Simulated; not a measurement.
AcSe in the antiNiAs structure

The computed numbers are results of PBEsol, scalar-relativistic (no spin polarisation) in a plane-wave PAW code at 600 eV, Γ-centred 8×8×4 mesh, 0.05 eV Gaussian smearing. The datasets are the program's generated set soft_2.

```
Ac Se
1.0
     4.33167    0.00000    0.00000
    -2.16583    3.75133    0.00000
     0.00000    0.00000    7.51739
Ac Se
2 2
Direct
  0.33333 0.66667 0.25000
  0.66667 0.33333 0.75000
  0.00000 0.00000 0.00000
  0.00000 0.00000 0.50000
```

The start was a prototype's sites filled with these elements, not a measured cell.

The cell above was scaled in volume, and shape and atoms were relaxed at each volume within its symmetry. Energies are counted from the cell above.

Cell and atoms are those of this level's equilibrium.

```csv
V (Å³/atom),ΔE (meV/atom),P (GPa)
29.32,10.4,2.9
29.93,2.4,1.4
30.54,0.0,0.0
31.15,2.7,-1.3
31.76,?,?
```

Problem. Fill in the withheld row.

Solution. ΔE (meV/atom): 9.9, P (GPa): -2.4.

Problem. What do the points give for the equilibrium volume, the bulk modulus and its pressure derivative (third-order Birch–Murnaghan)?

Solution. V0 = 30.51 Å³/atom, B0 = 67 GPa, B0′ = 4.2.

B0·V0 = 66.5 GPa × 30.51 Å³ = 12.67 eV/atom sets the scale: near the minimum ΔE ≈ ½ B0 V0 x², with x = V/V0 − 1, and a pressure of 0.7 GPa squeezes the volume by about 1 %. At the ends of the curve: x = −3.9 % predicts 9.7 meV/atom and the run gives 10.4; x = +4.1 % predicts 10.6 meV/atom and the run gives 9.9. The lopsidedness is anharmonic: atoms resist being pushed together more than being pulled apart.

Scalar-relativistic only: spin–orbit splittings of the heavy atoms' levels are missing. The run is a metal.

Wall time of the runs with 4 atoms in the input, where recorded: PBEsol fixed-volume relaxation (4 runs), 12 to 21 s each; PBEsol single point, 28 s. They ran on 4 threads (processor not recorded). This isn't a like-for-like benchmark. The program was a development build.
